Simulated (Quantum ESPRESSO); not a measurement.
```
PbBrF
1.0
    4.14321     0.00000     0.00000
    0.00000     4.14321     0.00000
    0.00000     0.00000     7.81559
Pb Br F
2 2 2
Direct
  0.00000   0.50000   0.80733
  0.50000   0.00000   0.19267
  0.50000   0.00000   0.64748
  0.00000   0.50000   0.35252
  0.50000   0.50000   0.00000
  0.00000   0.00000   0.00000
```
The cell was made here from a computed Materials Project entry: strained by +2 % along the unique axis and by -1 % across it, atoms relaxed (PBE without dispersion, pw.x of a modified build of Quantum ESPRESSO, symmetry kept). The parent is PbBrF in P4/nmm; whether this form has been observed was not checked. Stability against distortions was not tested.

A lattice sum over point charges, one formal value an element (Pb +2, Br -1, F -1), with no Sternheimer factor, costs far less than a self-consistent run. Taken along the main axis of each site's self-consistent tensor, it gives:

```
site             V along that axis, point charges (a.u.)
---------------  ---------------------------------------
Pb (atoms 1, 2)                                   -0.003
Br (atoms 3, 4)                                   -0.007
F (atoms 5, 6)                                     0.009
```

**Question.** How do the values of the PAW reconstruction of the field gradient on a scalar-relativistic PBE ground state (Quantum ESPRESSO, JTH datasets) compare?

**Answer.** 
```json
[
 {"site": "Pb", "Vzz, PAW (a.u.)": "0.819", "PAW over point charges": "–"},
 {"site": "Br", "Vzz, PAW (a.u.)": "-0.679", "PAW over point charges": "92"},
 {"site": "F", "Vzz, PAW (a.u.)": "0.048", "PAW over point charges": "5.1"}
]
```
  Cores are frozen. Against all-electron runs on small test molecules, this scheme's |Vzz| missed by −5 % on Br, −6 to +4 % (−29 % in KF) on F. Pb had no test against all-electron runs. Spin–orbit coupling is left out, a limit on Pb.
